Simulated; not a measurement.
SnS:
```cif
data_S4Sn4
_chemical_formula_sum 'Sn4 S4'
_space_group_name_H-M_alt 'Pnma'
_space_group_IT_number 62
_space_group_name_Hall '-P 2ac 2n'
_cell_length_a 11.41142
_cell_length_b 3.95882
_cell_length_c 4.52686
_cell_angle_alpha 90.000
_cell_angle_beta 90.000
_cell_angle_gamma 90.000
loop_
_space_group_symop_operation_xyz
  'x, y, z'
  '-x, -y, -z'
  '-x+1/2, -y, z+1/2'
  'x+1/2, y, -z+1/2'
  'x+1/2, -y+1/2, -z+1/2'
  '-x+1/2, y+1/2, z+1/2'
  '-x, y+1/2, -z'
  'x, -y+1/2, z'
loop_
_atom_site_label
_atom_site_type_symbol
_atom_site_symmetry_multiplicity
_atom_site_Wyckoff_symbol
_atom_site_fract_x
_atom_site_fract_y
_atom_site_fract_z
_atom_site_occupancy
Sn1 Sn 4 c 0.12258 0.25000 0.13888 1
S1 S 4 c 0.34801 0.25000 0.01784 1
```

Relaxed with r²SCAN+D4.

Which orbitals make up the states near the band edges in r²SCAN+D4 (plane waves, PAW)?

Top 1 eV of the valence band: S 3p 53 %, Sn 5s 28 %, Sn 5p 17 %. Bottom 1 eV of the conduction band: Sn 5p 62 %, S 3p 15 %, S 3s 10 %, Sn 5s 8 %, outside the projected shells 5 %. Projections are on Löwdin-orthogonalised atomic valence shells; empty p or d shells of many metals are not among them.

Tabulate the density of states.

States/eV per cell of 8 atoms, in 0.25 eV bins, energy from the valence-band maximum.

| E (eV) | total | S 3p | Sn 5p | Sn 5s |
|---|---|---|---|---|
| -7.85 | 1.70 | 0.55 | 0.10 | 1.00 |
| -7.60 | 4.69 | 1.50 | 0.23 | 2.79 |
| -7.35 | 5.20 | 1.68 | 0.25 | 3.05 |
| -7.10 | 4.98 | 1.65 | 0.24 | 2.87 |
| -6.85 | 4.99 | 1.74 | 0.29 | 2.66 |
| -6.60 | 3.68 | 1.31 | 0.20 | 1.84 |
| -6.35 | 1.97 | 0.68 | 0.10 | 0.95 |
| -6.10 | 1.41 | 0.47 | 0.08 | 0.67 |
| -5.85 | 1.10 | 0.35 | 0.07 | 0.52 |
| -5.60 | 0.97 | 0.29 | 0.07 | 0.46 |
| -5.35 | 0.78 | 0.22 | 0.09 | 0.35 |
| -5.10 | 0.42 | 0.13 | 0.04 | 0.18 |
| -4.85 | 1.33 | 0.72 | 0.45 | 0.11 |
| -4.60 | 3.48 | 2.01 | 1.20 | 0.17 |
| -4.35 | 4.43 | 2.70 | 1.45 | 0.18 |
| -4.10 | 5.06 | 3.19 | 1.56 | 0.20 |
| -3.85 | 5.53 | 3.63 | 1.61 | 0.17 |
| -3.60 | 6.20 | 4.27 | 1.61 | 0.18 |
| -3.35 | 6.67 | 4.71 | 1.61 | 0.20 |
| -3.10 | 5.50 | 3.97 | 1.23 | 0.19 |
| -2.85 | 6.78 | 5.07 | 1.36 | 0.20 |
| -2.60 | 6.61 | 5.18 | 1.12 | 0.14 |
| -2.35 | 8.38 | 6.93 | 1.10 | 0.16 |
| -2.10 | 5.36 | 4.27 | 0.73 | 0.26 |
| -1.85 | 2.86 | 1.62 | 0.71 | 0.48 |
| -1.60 | 3.64 | 1.93 | 0.94 | 0.67 |
| -1.35 | 4.91 | 2.70 | 1.17 | 0.91 |
| -1.10 | 6.22 | 3.46 | 1.42 | 1.15 |
| -0.85 | 4.40 | 2.32 | 0.95 | 1.02 |
| -0.60 | 5.15 | 2.72 | 0.81 | 1.51 |
| -0.35 | 2.95 | 1.59 | 0.37 | 0.92 |
| -0.10 | 0.65 | 0.31 | 0.07 | 0.24 |
| 0.15 | 0.00 | 0.00 | 0.00 | 0.00 |
| 0.40 | 0.00 | 0.00 | 0.00 | 0.00 |
| 0.65 | 0.00 | 0.00 | 0.00 | 0.00 |
| 0.90 | 0.00 | 0.00 | 0.00 | 0.00 |
| 1.15 | 0.00 | 0.00 | 0.00 | 0.00 |
| 1.40 | 0.25 | 0.04 | 0.15 | 0.02 |
| 1.65 | 1.63 | 0.23 | 1.02 | 0.13 |
| 1.90 | 3.16 | 0.45 | 1.98 | 0.26 |
| 2.15 | 4.54 | 0.72 | 2.80 | 0.37 |
| 2.40 | 5.33 | 0.86 | 3.42 | 0.33 |
| 2.65 | 5.10 | 0.89 | 3.29 | 0.25 |
| 2.90 | 5.46 | 0.98 | 3.52 | 0.21 |
| 3.15 | 6.01 | 1.13 | 3.77 | 0.21 |
| 3.40 | 7.63 | 1.53 | 4.95 | 0.22 |
| 3.65 | 6.26 | 1.30 | 4.04 | 0.19 |
| 3.90 | 5.02 | 0.97 | 3.28 | 0.11 |
| 4.15 | 6.28 | 1.12 | 4.09 | 0.09 |
| 4.40 | 6.46 | 1.25 | 4.10 | 0.09 |
| 4.65 | 6.41 | 1.29 | 3.93 | 0.10 |
| 4.90 | 5.18 | 1.06 | 3.10 | 0.08 |
| 5.15 | 4.19 | 0.87 | 2.42 | 0.06 |
| 5.40 | 5.22 | 1.05 | 2.95 | 0.08 |
| 5.65 | 4.26 | 0.90 | 2.44 | 0.06 |
| 5.90 | 3.80 | 0.85 | 2.19 | 0.06 |

The r²SCAN+D4 relaxation kept the symmetry of its start; of distortions, only those at the zone centre were tested. Scalar-relativistic: spin–orbit coupling is off unless named, which matters more the heavier the elements.

Potentials: the later of the program's two PAW sets.
